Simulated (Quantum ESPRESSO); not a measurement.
## Electric field gradients in ScHO2

```
CELL_PARAMETERS angstrom
      3.23353     0.00000     0.00000
     -1.61676     2.80032     0.00000
      0.00000     0.00000     9.06213
ATOMIC_POSITIONS crystal
  Sc 0.00000 0.00000 0.50000
  Sc 0.00000 0.00000 0.00000
  H  0.66667 0.33333 0.75000
  H  0.33333 0.66667 0.25000
  O  0.66667 0.33333 0.61559
  O  0.33333 0.66667 0.38441
  O  0.33333 0.66667 0.11559
  O  0.66667 0.33333 0.88441
```
Geometry: a computed entry of the Materials Project; it was not checked against measured cells. It is ScHO2 in P6₃/mmc; whether this form has been observed was not checked. Stability against distortions was not tested. The run has no spin polarisation.

Convention: |Vzz| is the largest principal value, η_Q = (Vxx − Vyy)/Vzz, |C_Q| = |eQVzz/h|. Cores are frozen. Against all-electron runs on small test molecules, this scheme's |Vzz| missed by −11 % on Sc, −3 to +1 % on H, −2 to +6 % on O.

Quadrupole moments taken as inputs (sizes, barn, from the tables of PySCF and pymatgen): ⁴⁵Sc 0.22, ²H 0.00286, ¹⁷O 0.0256.

Q: What do the calculations give at each independent site (field gradients by a PBE PAW density (pw.x of a modified build of Quantum ESPRESSO, JTH datasets) with the all-electron reconstruction of Petrilli and co-workers, 30 Ha, k-mesh 8×8×3 through Γ)?

A: 
```
site                  site symmetry  Vzz (a.u.)   η_Q  ∣C_Q∣ (MHz)
--------------------  -------------  ----------  ----  -----------
Sc (atoms 1, 2)                 -3m       0.364  0.00  18.8 (⁴⁵Sc)
H (atoms 3, 4)                 -6m2       0.037  0.00   0.025 (²H)
O (atoms 5, 6, 7, 8)             3m       0.399  0.00   2.40 (¹⁷O)
```
